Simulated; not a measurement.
Input file for the program:

Input:
```yaml
crystal:
  lattice:
    - [4.94832, 0.0, 0.0]
    - [0.0, 4.94832, 0.0]
    - [0.0, 0.0, 4.94832]
  atoms:
    - { symbol: La, position: [0.0, 0.0, 0.0] }
    - { symbol: Pb, position: [0.0, 0.5, 0.5] }
    - { symbol: Pb, position: [0.5, 0.0, 0.5] }
    - { symbol: Pb, position: [0.5, 0.5, 0.0] }
kpoints:
  mp_grid: { grid: [8, 8, 8] }
hamiltonian:
  xc: r2scan
  pseudopotentials: { kind: paw }
scf:
  occupations: { method: gaussian, width: 0.1 }
relax:
  f_tol: 0.01
  max_steps: 60
  cell: { stress_tol: 0.008 }
output: { eigenvalues: true }
```

Output (shortened):

```
Pseudopotential: La, paw, valence charge 11
Pseudopotential: Pb, paw, valence charge 14
Functional definition: r2SCAN
Crystal: 4 atoms, lattice volume = 121.164 Å³
Basis set: ecut = 500 eV, 3071 PW (Γ), exchange–correlation on 160×160×160 points (64 copies of the dense FFT grid, shifted against one another)
Bands: 32, of which v1, the nominal top of the filled ones, is band 27 counted from 1 (26 counted from 0)
Symmetry: 48 space group operations
Space group: Pm-3m (ITA 221), of the structure as read, at distance tolerance 4.9e-5 Å
k-points: 35 of 512
SCF iter   1: F=—  HF=-42029.433823 eV  |F-HF|=—  |Δ(HF+E_count)|=         —  Δρ=9.82e-3  dr2=2.63e-1  dr2_τ=1.26e-2  ethr=1.77e-3  ⟨swp⟩=6.4  Hψ=4744  notcnv=0
preconditioner: auto → Kerker (q_TF=auto, 2.377 Å⁻¹)
SCF iter   2: F=—  HF=-42029.465325 eV  |F-HF|=—  |Δ(HF+E_count)|=   3.15e-2  Δρ=5.02e-3  dr2=9.30e-2  dr2_τ=1.24e-3  ethr=4.96e-4  ⟨swp⟩=4.0  Hψ=2310  notcnv=0  defer=27
SCF iter   3: F=—  HF=-42029.447189 eV  |F-HF|=—  |Δ(HF+E_count)|=   1.81e-2  Δρ=1.22e-3  dr2=4.31e-3  dr2_τ=1.10e-4  ethr=1.75e-4  ⟨swp⟩=4.7  Hψ=2164  notcnv=0  defer=28
SCF iter   4: F=—  HF=-42029.447451 eV  |F-HF|=—  |Δ(HF+E_count)|=   2.62e-4  Δρ=4.57e-4  dr2=7.54e-4  dr2_τ=1.14e-5  ethr=8.14e-6  ⟨swp⟩=2.3  Hψ=2273  notcnv=0  defer=26
SCF iter   5: F=—  HF=-42029.447505 eV  |F-HF|=—  |Δ(HF+E_count)|=   5.36e-5  Δρ=1.54e-4  dr2=6.24e-5  dr2_τ=4.90e-7  ethr=1.42e-6  ⟨swp⟩=2.4  Hψ=1661  notcnv=0  defer=26
SCF iter   6: F=—  HF=-42029.447558 eV  |F-HF|=—  |Δ(HF+E_count)|=   5.33e-5  Δρ=6.49e-5  dr2=7.89e-6  dr2_τ=5.75e-8  ethr=1.18e-7  ⟨swp⟩=2.4  Hψ=2059  notcnv=0  defer=26
SCF iter   7: F=—  HF=-42029.447561 eV  |F-HF|=—  |Δ(HF+E_count)|=   3.09e-6  Δρ=1.96e-5  dr2=8.65e-7  dr2_τ=8.11e-9  ethr=1.49e-8  ⟨swp⟩=2.0  Hψ=1988  notcnv=0  defer=26
SCF iter   8: F=-42029.447562 eV  HF=-42029.447562 eV  |F-HF|=3.30e-8  |Δ(HF+E_count)|=   8.68e-7  Δρ=5.42e-6  dr2=3.94e-8  dr2_τ=5.11e-10  ethr=1.89e-10  ⟨swp⟩=10.6  Hψ=6907  notcnv=0
SCF 1 converged in 8 iterations: F = -42029.447562 eV  dr2 = 3.94e-8
relax step   1: F+E_penalty+E_count = -42029.44756203 eV  Δ(F+E_penalty+E_count) = +0.000e0 eV  max|allowed force component| = 0.0 eV/Å  Δτ_max = 0.0000 Å  P = +0.017 GPa  Ω = 121.164 Å³  (8 SCF iters, dr2 threshold 1.00e-7 eV, accepted)
Crystal: 4 atoms, lattice volume = 121.220 Å³
iter 1 solved again at ethr=2.30e-9 eV; its pass at ethr=3.10e-3 eV (dr2=1.22e-6 eV) is discarded
SCF iter   1: F=—  HF=-42029.447546 eV  |F-HF|=—  |Δ(HF+E_count)|=         —  Δρ=2.04e-5  dr2=1.95e-6  dr2_τ=3.87e-6  ethr=2.30e-9  ⟨swp⟩=3.0  Hψ=6774  notcnv=0
preconditioner: auto → Kerker (q_TF=auto, 2.377 Å⁻¹)
SCF iter   2: F=—  HF=-42029.447561 eV  |F-HF|=—  |Δ(HF+E_count)|=   1.44e-5  Δρ=1.50e-5  dr2=1.05e-6  dr2_τ=4.15e-9  ethr=2.30e-9  ⟨swp⟩=2.0  Hψ=2048  notcnv=0
SCF iter   3: F=—  HF=-42029.447560 eV  |F-HF|=—  |Δ(HF+E_count)|=   2.31e-7  Δρ=5.66e-6  dr2=6.43e-8  dr2_τ=3.29e-9  ethr=1.99e-9  ⟨swp⟩=2.3  Hψ=1404  notcnv=0
SCF iter   4: F=—  HF=-42029.447560 eV  |F-HF|=—  |Δ(HF+E_count)|=   2.17e-8  Δρ=1.80e-6  dr2=1.24e-8  dr2_τ=4.02e-10  ethr=1.21e-10  ⟨swp⟩=2.3  Hψ=2069  notcnv=0
SCF iter   5: F=—  HF=-42029.447560 eV  |F-HF|=—  |Δ(HF+E_count)|=  9.90e-10  Δρ=9.00e-7  dr2=3.30e-9  dr2_τ=1.04e-11  ethr=2.35e-11  ⟨swp⟩=1.9  Hψ=1207  notcnv=0
SCF iter   6: F=-42029.447560 eV  HF=-42029.447560 eV  |F-HF|=3.64e-11  |Δ(HF+E_count)|=  6.62e-10  Δρ=2.23e-7  dr2=1.58e-10  dr2_τ=7.07e-13  ethr=1.44e-12  ⟨swp⟩=3.4  Hψ=4517  notcnv=0
SCF 2 converged in 6 iterations: F = -42029.447560 eV  dr2 = 1.58e-10
relax step   2: F+E_penalty+E_count = -42029.44756047 eV  Δ(F+E_penalty+E_count) = +1.563e-6 eV  max|allowed force component| = 0.0 eV/Å  Δτ_max = 0.0000 Å  P = -0.007 GPa  Ω = 121.220 Å³  energy of the carried Pulay correction = -3.484e-6 eV  (6 SCF iters, …
Crystal: 4 atoms, lattice volume = 121.220 Å³
iter 1 solved again at ethr=9.37e-8 eV; its pass at ethr=3.10e-3 eV (dr2=4.97e-5 eV) is discarded
SCF iter   1: F=—  HF=-42029.447564 eV  |F-HF|=—  |Δ(HF+E_count)|=         —  Δρ=6.45e-7  dr2=6.75e-10  dr2_τ=1.12e-10  ethr=9.37e-8  ⟨swp⟩=4.7  Hψ=8312  notcnv=0
preconditioner: auto → Kerker (q_TF=auto, 2.377 Å⁻¹)
SCF iter   2: F=—  HF=-42029.447565 eV  |F-HF|=—  |Δ(HF+E_count)|=   5.63e-8  Δρ=3.50e-7  dr2=2.67e-10  dr2_τ=5.71e-11  ethr=1.27e-12  ⟨swp⟩=4.5  Hψ=3321  notcnv=0
SCF iter   3: F=—  HF=-42029.447565 eV  |F-HF|=—  |Δ(HF+E_count)|=  5.09e-11  Δρ=2.52e-7  dr2=1.49e-10  dr2_τ=6.20e-12  ethr=1.00e-12  ⟨swp⟩=1.0  Hψ=1120  notcnv=0
SCF iter   4: F=—  HF=-42029.447565 eV  |F-HF|=—  |Δ(HF+E_count)|=  2.91e-11  Δρ=7.21e-8  dr2=7.68e-12  dr2_τ=9.85e-13  ethr=1.00e-12  ⟨swp⟩=2.0  Hψ=1271  notcnv=0
SCF iter   5: F=—  HF=-42029.447565 eV  |F-HF|=—  |Δ(HF+E_count)|=  7.28e-12  Δρ=5.32e-8  dr2=3.87e-12  dr2_τ=3.34e-13  ethr=1.00e-12  ⟨swp⟩=1.0  Hψ=1120  notcnv=0
SCF iter   6: F=—  HF=-42029.447565 eV  |F-HF|=—  |Δ(HF+E_count)|=  2.18e-11  Δρ=2.22e-8  dr2=1.16e-12  dr2_τ=7.34e-14  ethr=1.00e-12  ⟨swp⟩=1.0  Hψ=1120  notcnv=0
SCF iter   7: F=-42029.447565 eV  HF=-42029.447565 eV  |F-HF|=7.28e-12  |Δ(HF+E_count)|=  2.18e-11  Δρ=1.11e-8  dr2=3.30e-13  dr2_τ=1.61e-14  ethr=1.00e-12  ⟨swp⟩=6.4  Hψ=4752  notcnv=0
SCF 3 converged in 7 iterations: F = -42029.447565 eV  dr2 = 3.30e-13
relax step   3: F+E_penalty+E_count = -42029.44756455 eV  Δ(F+E_penalty+E_count) = -4.086e-6 eV  max|allowed force component| = 0.0 eV/Å  Δτ_max = 0.0000 Å  P = -0.007 GPa  Ω = 121.220 Å³  stress off target by 6.72e-3 GPa  SCF on the basis re-selected at this …
basis re-selected at this cell: Δ(F+E_penalty+E_count) = -4.086e-6 eV, ΔP = +0.000 GPa vs the last step
the relaxation is at rest under the 48 symmetry operations that the run kept from its start: a minimum is not shown …
SCF converged after 7 iterations
Stability not checked: this state was not tested for a lower state beside it, because too few of the mixer's solves of this state at the end of the SCF gave a …
Free energy (F): -42029.447565 eV
Harris-Foulkes:  -42029.447565 eV  (|F-HF|=7.28e-12)
Internal energy: -42029.434970 eV  (E = F + TS)
E sigma→0 (E₀):  -42029.441267 eV
Entropy (-TS):   -0.012595 eV (-3.149 meV/atom)
Fermi energy:    11.794308 eV
--- Per-component energies (eV) ---
  E_band       = -145.983141
  E_kinetic    = 1060.993489
  E_local      = -3370.426459  (includes V_loc(G=0)·N_el)
  E_nonlocal   = 1145.804852
  E_hartree    = 1338.247188
  E_xc         = -755.120958
  E_vxc        = -594.468411  (∫ρ·V_xc dr)
  E_paw        = -36745.781163  (= ΣΔE_a)
  E_vpaw       = -1104.800569  (= ΣTr[D̂ρ^β])
  E_aug_tail   = 0.000058  (compensation charges beyond the density's cutoff)
  E_vtau       = 40.419502  (kinetic-family band-sum trace: ∫τ·v_τ [+ j·A + Jᵃ·Aᵃ] dr)
  E_ewald      = -4706.116996
  E_core_change = 2.965020  (= ΣΔE_core)
  E_smearing   = -0.012595  (= −TS)
  E_closure    =  0.000000  (closes the sum)
  Σ components = -42029.447565   (vs F -42029.447565, Δ=0.00e0)
  [band-id]    e_kinetic+e_local+e_nonlocal+2·e_hartree+e_vxc+e_vpaw+e_augmentation_tail+e_vtau = -145.983161   (vs E_band -145.983141, Δ=-2.04e-5)
--- Forces (eV/Å), atoms counted from 1 ---
  atom   1  La     0.00000000     0.00000000     0.00000000
  atom   2  Pb     0.00000000     0.00000000     0.00000000
  atom   3  Pb     0.00000000     0.00000000     0.00000000
  atom   4  Pb     0.00000000     0.00000000     0.00000000
  max |Σ_I F_I| component: 0.0 eV/Å
--- Stress (GPa, compression-positive) ---
       -0.006715       0.000000       0.000000
        0.000000      -0.006715       0.000000
        0.000000       0.000000      -0.006715
  P = ⅓ Tr σ = -0.0067 GPa (-0.067 kbar)
--- Band table (eV; the first three rows and the last of 35) ---
  k-point 0: bands = ["-22.5920", "-5.9497", "-5.9497", "-5.9497", "-5.9307", "-5.9056", "-5.9056", "-5.9056", "-5.7853", "-5.7853", "-5.7014", "-5.7014", "-5.7014", "-5.6544", "-5.6544", "-5.5033", "-5.4989", "-5.4989", "-5.4989", "0.2310", "4.6208", …
  k-point 1: bands = ["-22.5916", "-6.0194", "-6.0073", "-6.0073", "-5.9468", "-5.8907", "-5.8907", "-5.8656", "-5.7751", "-5.7540", "-5.7043", "-5.6542", "-5.6503", "-5.6406", "-5.6406", "-5.5143", "-5.5143", "-5.5117", "-5.4989", "0.3480", "4.3370", …
  k-point 2: bands = ["-22.5905", "-6.1312", "-6.0971", "-6.0971", "-5.9396", "-5.8500", "-5.8500", "-5.8321", "-5.7471", "-5.7225", "-5.7115", "-5.6539", "-5.6347", "-5.5746", "-5.5746", "-5.5351", "-5.5244", "-5.5244", "-5.4989", "0.6845", "3.6598", …
  k-point 34: bands = ["-22.5851", "-5.9647", "-5.9647", "-5.9647", "-5.8528", "-5.8528", "-5.8528", "-5.8297", "-5.8065", "-5.8065", "-5.8065", "-5.6908", "-5.6908", "-5.6908", "-5.6619", "-5.6619", "-5.5156", "-5.5156", "-5.5156", "3.0577", "3.0577", …
--- Relaxed structure (2 steps of the walk, 2 accepted, 1 SCFs on fresh bases) ---
  F+E_penalty+E_count = -42029.44756455 eV   max|allowed force component| = 0.0 eV/Å   (the final SCF, on the basis selected at the relaxed cell)
  cell:  # Å, volume = 121.2204 Å³
    - [4.949088245077082, 0.0, 0.0]
    - [0.0, 4.949088245077082, 0.0]
    - [0.0, 0.0, 4.949088245077082]
  atoms:
    - { symbol: La, position: [3.9272747722381812e-90, 0.0, 0.0] }
    - { symbol: Pb, position: [0.0, 0.49999999999999994, 0.49999999999999994] }
    - { symbol: Pb, position: [0.49999999999999994, 0.0, 0.49999999999999994] }
    - { symbol: Pb, position: [0.49999999999999994, 0.49999999999999994, 0.0] }
```

Cost: about 30 core-seconds (a rough figure) on shared cores.

The workflow started from a Materials Project entry (that database holds measured and hypothetical structures alike); the Crystallography Open Database files this formula in space group No. 221, but the cells were not matched. Whether it is the stable phase at ambient conditions was not checked. The r²SCAN relaxation kept the symmetry of its start; its stability against distortions is not shown here. Scalar-relativistic: spin–orbit coupling is off unless named, which matters more the heavier the elements.

Potentials: the later of the program's two PAW sets.

The program is a plane-wave DFT code.
